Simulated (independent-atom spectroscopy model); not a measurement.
## X-ray fluorescence of B₃Ir₂

Material: B₃Ir₂, density 13.534 g/cm³ (from a DFT-relaxed cell). Calculated with the Sherman equation for a thick sample under monochromatic light: primary fluorescence only, ideal detector. Only a fixed set of main lines is modelled (Kα, Kβ; from Sc Lℓ, Lη, Lα, Lβ1-4,6,15, Lγ1-3; from Gd Mα and Mβ, which are rough), and Siegbahn partners within 80 eV are merged at their weighted mean. Lines under 1 keV or 0.3 % are left out.

Conditions: 17.479 keV photons, incidence 30°, take-off 60° from the surface.

```tsv
energy (keV)	assignment	relative intensity	depth (μm)
1.979	Ir Mα1,2	3.8	0.56
2.052	Ir Mβ	1.4	0.49
8.041	Ir Lℓ	4.1	1.9
9.167	Ir Lα1,2	100.0	2.2
9.650	Ir Lη	1.7	2.3
10.510	Ir Lβ4	8.5	2.5
10.525	Ir Lβ6	1.4	2.5
10.708	Ir Lβ1	67.6	2.6
10.868	Ir Lβ3	10.4	2.6
10.919	Ir Lβ2,15	21.6	2.6
12.513	Ir Lγ1	10.7	2.1
12.841	Ir Lγ2	1.6	1.9
12.924	Ir Lγ3	2.0	1.9
```

The depth is the 1/e sampling depth of each line in this geometry.

No peak is listed for B: its lines are not excited, lie outside the range or fall under the cut.
